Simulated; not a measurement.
## Polymorphs of SnGeO₂

Method: DFT PBE, scalar-relativistic, plane waves, PAW. All cells share a 420 eV cutoff and Γ-centred k meshes spaced at most about 0.3 Å⁻¹ (about 0.25 or finer for metals, 2π included). No spin polarisation.

Formation energies are uncorrected and refer to the elements' standard structures at the same level (O₂ as a molecule). The references include grey tin.

These are static total energies at zero pressure. Larger cells and other orderings weren't all tried, so the list isn't exhaustive. The k mesh leaves some 4 meV/atom of noise in the energy of each metallic cell. Weakly bound directions are ill-defined at this level, which has no dispersion term (Pmn2_1, Aem2, P4mm at 16.9 Å³/atom, P4mm at 17.2 Å³/atom), and this can change margins and order among such cells. Kohn–Sham gaps at this level usually fall short of measured ones. The zero gap of P-6m2 at 14.6 Å³/atom, P4/mmm at 13.9 Å³/atom may come from the functional, which often closes small gaps.

Invented guesses were relaxed alike, and ends that match in structure were merged. ΔE counts from the first row. Coordination counts O atoms around Ge and Sn (those within 1.25 times the shortest such distance or 1.15 times the sum of covalent radii; a plus sign parts nearer from farther groups; the shortest distance is added where it is long for a bond). The ends were matched against large subsets of the Crystallography Open Database and the Materials Project, so a missing match doesn't prove that a structure is unreported.

| # | reached from | type and space group | atoms | Å³/atom | coordination | ΔE (meV/atom) | gap on mesh (eV) | in databases | checks |
| --- | --- | --- | --- | --- | --- | --- | --- | --- | --- |
| 1 | a relaxed cell, shaken at random and relaxed again | Pmn2_1 (No. 31) | 8 | 18.0 | Sn 4, Ge 3 | 0 | 1.15 | no match | - |
| 2 | Ge/Sn ordered on a cell of SnO | Aem2 (No. 39) | 8 | 16.9 | Sn 4, Ge 4 | 17 | 1.18 | no match | - |
| 3 | Ge/Sn ordered on a cell of SnO | P4mm (No. 99) | 4 | 16.9 | Sn 4, Ge 4 | 21 | 1.00 | no match | - |
| 4 | In2SnPb type (P4mm) | P4mm (No. 99) | 4 | 17.2 | Sn 1+4, Ge 1+4 | 154 | 1.79 | no match | imaginary modes on a 2×2×1 q mesh (to 254i cm⁻¹) |
| 5 | Co2SbTe type (P-6m2) | P-6m2 (No. 187) | 4 | 14.6 | Sn 6 from 2.5 Å, Ge 6 from 2.4 Å | 518 | 0.00 | no match | - |
| 6 | AlCuPt2 type (P4/mmm) | P4/mmm (No. 123) | 4 | 13.9 | Sn 8 from 2.6 Å, Ge 8 from 2.6 Å | 808 | 0.00 | no match | - |
| 7 | AlVFe2 type (P4/mmm) | P4/mmm (No. 123) | 4 | 13.9 | Sn 8 from 2.7 Å, Ge 8 from 2.6 Å | 808 | 0.00 | no match | - |
| 8 | random cell | P6/mmm (No. 191) | 4 | 18.1 | Sn 6, Ge 12 from 3.6 Å | 1351 | 0.00 | no match | - |
| 9 | random cell | P-6m2 (No. 187) | 4 | 18.9 | Sn 2, Ge 12 from 3.4 Å | 1761 | 0.00 | no match | - |

The lowest: Space group Pmn2_1 (No. 31), orthorhombic, a = 3.361 Å, b = 9.871 Å, c = 4.331 Å. Sn has 2 O at 2.18 Å and 2 O at 2.35–2.36 Å; Ge is surrounded by 1 O at 1.91 Å and 2 O at 2.04 Å; O on its first site has 2 Sn at 2.18 Å, 2 Sn at 2.35–2.36 Å and 4 O at 2.78 Å; around O on its second site lie 1 Ge at 1.91 Å and 2 Ge at 2.04 Å. Its energy over the elements is −1.162 eV/atom. Whether it is stable depends on the other phases of the system, which aren't compared here. An observed structure of this formula, if there is one, may be missing.

Space group Pmn2_1 (No. 31). a = 3.361 Å, b = 9.871 Å, c = 4.331 Å, α = 90.00°, β = 90.00°, γ = 90.00°
| atom | site | symmetry | x | y | z |
| --- | --- | --- | --- | --- | --- |
| Sn | 2a | m.. | 0.0000 | 0.8832 | 0.2504 |
| Ge | 2a | m.. | 0.5000 | 0.6041 | 0.6852 |
| O | 2a | m.. | 0.5000 | 0.0236 | 0.2488 |
| O | 2a | m.. | 0.0000 | 0.5010 | 0.8156 |

The second: Space group Aem2 (No. 39), orthorhombic, a = 9.595 Å, b = 5.313 Å, c = 5.320 Å. Around Sn lie 4 O at 2.23 Å; Ge is surrounded by 2 O at 2.06 Å and 2 O at 2.19 Å; O on its first site is surrounded by 4 Sn at 2.23 Å and 4 O at 2.66 Å; O on its second site has 2 Ge at 2.06 Å, 2 Ge at 2.19 Å and 4 O at 2.66 Å. Counting O atoms around Ge and Sn, the first has Sn 4, Ge 3 and the second has Sn 4, Ge 4. Shaken at random and relaxed again, row 2 falls into row 1, 17 meV/atom lower, so it is a saddle point or a shallow minimum. Cells without such a test can be saddle points.

```cif
data_structure
_symmetry_space_group_name_H-M 'P 1'
_symmetry_Int_Tables_number 1
_cell_length_a 9.5954
_cell_length_b 3.7590
_cell_length_c 3.7590
_cell_angle_alpha 89.924
_cell_angle_beta 90.000
_cell_angle_gamma 90.000
_cell_volume 135.59
loop_
_atom_site_label
_atom_site_type_symbol
_atom_site_fract_x
_atom_site_fract_y
_atom_site_fract_z
_atom_site_occupancy
Sn1 Sn 0.62488 0.75308 0.25308 1
Sn2 Sn 0.37512 0.25308 0.75308 1
Ge1 Ge 0.89715 0.23704 0.73704 1
Ge2 Ge 0.10285 0.73704 0.23704 1
O1 O 0.50000 0.75282 0.75282 1
O2 O 0.00000 0.25706 0.25706 1
O3 O 0.00000 0.75706 0.75706 1
O4 O 0.50000 0.25282 0.25282 1
```

Some types were kept out of the candidates beforehand, so the set may lack a known form.
